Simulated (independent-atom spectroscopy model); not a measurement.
**Ion backscattering of LaZnPd**

Material: LaZnPd, density 7.779 g/cm³ (from a DFT-relaxed cell). Calculated for a thin film: kinematic factor at the mean atomic weight, Rutherford cross section in the laboratory frame with L'Ecuyer screening, area = atoms × cross section. Energy loss, isotope splitting and nuclear resonances are left out, resolution is ideal, and atoms about as light as the ion give no peak.

Input settings:

```yaml
task: "rbs"
elements: ["La", "Zn", "Pd"]
counts: [1, 1, 1]
density: 7.779   # g/cm^3
ion: "He"
ion_energy: 1.5   # MeV
scattering_angle: 120   # deg
```

Conditions: 1.5 MeV ⁴He ions, scattering angle 120°.

```
energy (keV)  assignment  relative intensity  kinematic factor  cross section (b/sr)
        1248          Zn                27.8            0.8320                  3.65
        1340          Pd                65.3            0.8932                  8.56
        1376          La               100.0            0.9172                  13.1
```

Question: How do the shares of the listed intensity compare with the atomic fractions?

Answer: La: 51.8 % of the intensity, 33.3 % of the atoms; Pd: 33.8 % of the intensity, 33.3 % of the atoms; Zn: 14.4 % of the intensity, 33.3 % of the atoms. The Rutherford cross section grows roughly as Z².
